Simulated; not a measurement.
Relaxed candidate structures of Pt:

A. Pa-3 (No. 205), cP8; a = 5.032 Å, b = 5.032 Å, c = 5.032 Å, α = 90.00°, β = 90.00°, γ = 90.00°; Pt 8c (0.155, 0.155, 0.155)

B. R-3m, hexagonal axes (No. 166), hR2; a = b = 2.7193 Å, c = 14.8880 Å, α = β = 90.00°, γ = 120.00°; Pt 6c (0.000, 0.000, 0.087)

C. I4/mmm (No. 139), tI2, AFLOW prototype A_tI2_139_a (A_a); a = 3.377 Å, b = 3.377 Å, c = 2.714 Å, α = 90.00°, β = 90.00°, γ = 90.00°; Pt 2b (0.000, 0.000, 0.500)

D. P6/mmm (No. 191), hP3; a = b = 4.4976 Å, c = 2.6825 Å, α = β = 90.00°, γ = 120.00°; Pt 1a (0.000, 0.000, 0.000); Pt 2d (0.333, 0.667, 0.500)

Rank these by energy per atom (lowest first), as r2SCAN (plane waves to 500 eV, PAW, scalar-relativistic) gives it.

C (reference), B (+0.05 eV/atom), D (+0.15 eV/atom), A (+0.24 eV/atom)

Probably no minimum, since a slightly shaken restart fell lower: P6/mmm, hP3 (by 0.15 eV/atom, to I4/mmm). 1 run with a doubtful electronic state, a coarser numerical grid, an end not at rest or a source that can't be used is left out. Each run could gain symmetry but not lose that of its start, so entries can be saddle points. All of these are generated cells (placed on structure types, drawn at random, substituted or restacked) that were not matched to a known phase here. Platinum's known phase, fcc, is not among the candidates, so C is only the lowest of these four and not the ground state of real platinum. Energies are at zero temperature and pressure, without zero-point motion. The runs use different k-meshes, so differences are rounded accordingly. No spin polarisation in the result.
